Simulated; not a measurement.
SiO₂ in space group P3_221 (No. 154; Si on 3a, O on 6c) under volume change, DFT-PBEsol with PAW potentials, shape and atoms relaxed at each volume.

```csv
V (Å³/atom),E − E(relaxed) (meV/atom),P (GPa),gap on the k-mesh (eV)
11.664,12.9,3.94,5.98
12.048,5.4,2.38,5.89
12.433,1.3,1.09,5.81
12.817,0.0,0.01,5.73
13.202,1.0,-0.83,5.66
13.586,3.8,-1.59,5.59
13.971,8.1,-2.06,5.49
```

Question: What does a third-order Birch–Murnaghan fit give for V₀, B₀ and B′?

Answer: V₀ = 12.82 Å³/atom, B₀ = 31.5 GPa, B′ = 5.9.

Question: How does the gap respond to pressure near equilibrium?

Answer: dE_g/d ln V ≈ -2.7 eV, so dE_g/dP = −(dE_g/d ln V)/B₀ ≈ 85 meV/GPa (for the gap sampled on this mesh).

The PBEsol relaxation kept the symmetry of its start.

Potentials: the later of the program's two PAW sets.
